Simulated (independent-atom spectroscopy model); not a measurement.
Angle-resolved photoemission from 9.8 nm SnO₂ on Al₂O₃

Simulated: angle-resolved photoelectron peak ratio of a uniform film on a substrate, with effective attenuation lengths from TPP-2M inelastic mean free paths (nominal band gaps) corrected for elastic scattering by the single-scattering albedo, Dirac-Hartree-Slater cross sections, magic-angle geometry in the dipole approximation. Angles are from the surface normal. Film SnO₂ (6.69 g/cm³) on Al₂O₃ (3.95 g/cm³), photon energy 9251.7 eV, peaks Sn 2p3/2 (film) and Al 1s (substrate).

Attenuation lengths: 6.33 nm for the film peak in the film, 8.78 nm for the substrate peak in the film and 12.7 nm in the substrate.

The ratio is R = R∞·[1 − exp(−d/(L_f cos θ))]/exp(−d/(L_s cos θ)), with L_f and L_s the first two lengths and R∞ = 2.539 the ratio of the bulk signals, which holds the third.

```
emission angle (°)  film/substrate ratio
                 0                  6.11
                10                  6.25
                20                  6.73
                30                  7.67
                40                  9.46
                45                  10.9
                50                  13.1
                55                  16.6
```
